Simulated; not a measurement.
TiPbO$_{3}$ (cubic perovskite)

```
CELL_PARAMETERS angstrom
      3.96654     0.00000     0.00000
      0.00000     3.96654     0.00000
      0.00000     0.00000     3.96654
ATOMIC_POSITIONS crystal
  Pb 0.00000 0.00000 0.00000
  Ti 0.50000 0.50000 0.50000
  O  0.00000 0.50000 0.50000
  O  0.50000 0.50000 0.00000
  O  0.50000 0.00000 0.50000
```

The slice is a {110} plane (indices of the conventional cell) through the point (0.500, 0.000, 0.500) (fractional), spanned by u = [100] and v = [011] in vectors of this cell: u (3.97 Å) and v (5.61 Å, at 90° to u). It covers one period; positions are fractions (u, v).

Method: PBE (plane waves to 420 eV, PAW, scalar-relativistic). k mesh 8×8×8. These are valence fields of a PAW run, semicore shells included where kept as valence: close to a nucleus they are smooth pseudo fields. Spin-orbit coupling is left out, though Pb is heavy. The PAW data are the program's earlier set. This is a high-temperature form of TiPbO3. TiPbO3 is run without spin polarisation. TiPbO3 was relaxed with its symmetry unable to fall.

### Question
Predict the map of the density of the highest valence band (whole band, smooth part) on the slice.

### Answer
```tsv
v \ u	0.00	0.14	0.29	0.43	0.57	0.71	0.86
0.90	0.127	0.070	0.008	0.002	0.002	0.008	0.070
0.80	0.011	0.007	0.002	0.006	0.006	0.002	0.007
0.70	0.011	0.007	0.002	0.006	0.006	0.002	0.007
0.60	0.127	0.070	0.008	0.002	0.002	0.008	0.070
0.50	0.006	0.218	0.017	0.001	0.001	0.017	0.218
0.40	0.127	0.070	0.008	0.002	0.002	0.008	0.070
0.30	0.011	0.007	0.002	0.006	0.006	0.002	0.007
0.20	0.011	0.007	0.002	0.006	0.006	0.002	0.007
0.10	0.127	0.070	0.008	0.002	0.002	0.008	0.070
0.00	0.006	0.218	0.017	0.001	0.001	0.017	0.218
```

Values: density of the highest valence band (whole band, smooth part) in e/Å³.
